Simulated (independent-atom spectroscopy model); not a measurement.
# Ion backscattering of LiLa₂ReO₆

Material: LiLa₂ReO₆, density 7.368 g/cm³ (from a DFT-relaxed cell). Simulated ion backscattering from a thin film (Rutherford cross sections with L'Ecuyer screening, mean atomic weights, no energy loss or resonances); ideal resolution, and atoms about as light as the ion give no peak.

Conditions: 0.2 MeV ¹H ions, scattering angle 150°.

| energy (keV) | assignment | relative intensity | kinematic factor | cross section (b/sr) |
| --- | --- | --- | --- | --- |
| 115.9 | Li | 0.14 | 0.5794 | 0.322 |
| 158.1 | O | 6.2 | 0.7903 | 2.36 |
| 194.7 | La | 100.0 | 0.9733 | 114 |
| 196.0 | Re | 84.4 | 0.9800 | 193 |

**Question.** How do the shares of the listed intensity compare with the atomic fractions?

**Answer.** La: 52.4 % of the intensity, 20.0 % of the atoms; Re: 44.3 % of the intensity, 10.0 % of the atoms; O: 3.2 % of the intensity, 60.0 % of the atoms; Li: 0.1 % of the intensity, 10.0 % of the atoms. The Rutherford cross section grows roughly as Z².
